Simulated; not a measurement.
## How far is this SnAs2Se from the hull?

Level of theory: DFT PBE, scalar-relativistic, plane waves, PAW. Settings: cutoff 420 eV, Γ-centred meshes spaced at most about 0.3 Å⁻¹ (2π included), Gaussian smearing. No spin polarisation.

Energies over the elements count from the elements' standard structures at the same level, with no fitted energy shifts. The references include grey tin.

These are static total energies at zero pressure. Weakly bound directions are ill-defined at this level, which has no dispersion term (SnSe Pnma). The reference forms of As and Se are held partly by dispersion forces, which this level lacks.

The competitors are the elements and 10 reference phases of this chemical system (from databases or known types, among them As2Se, As2Se3, As4Se3, AsSe, Sn3As, Sn3As4, Sn4As3, SnAs), relaxed at the same level; other known phases may be missing.

The candidate was reached from: a relaxed cell, shaken at random and relaxed again.

```
CELL_PARAMETERS angstrom
6.11069 0.00000 0.00000
-0.28642 6.18809 0.00000
-2.14206 -1.20319 5.98771
ATOMIC_POSITIONS crystal
Sn 0.93324 0.33067 0.60369
Sn 0.86666 0.88466 0.13530
As 0.43198 0.72762 0.61277
As 0.27836 0.69036 0.20038
As 0.41525 0.33786 0.65091
As 0.05273 0.32097 0.05442
Se 0.65551 0.41759 0.05394
Se 0.86628 0.79028 0.68858
```

Question: Is it stable, and against what?

Answer: Not stable. Its formation energy is -0.038 eV/atom. The lowest competing mixture at this composition is this:

| phase | space group | source | share of atoms | ΔE_f (eV/atom) |
| --- | --- | --- | --- | --- |
| As | - | element | 0.5000 | -0.0005 |
| SnSe | Pnma (No. 62) | Materials Project | 0.5000 | -0.438 |

The lowest database cell of As (-0.0005) lies slightly below the reference, hence the non-zero entry.

The mixture lies at -0.219 eV/atom, and the candidate lies 181 meV/atom above it. The candidate matches no cell in the subsets of the Crystallography Open Database and the Materials Project at hand. It is metastable at best. Whether it is a true minimum wasn't tested by phonons. It holds As–As units of three or more atoms (shortest 2.47 Å).
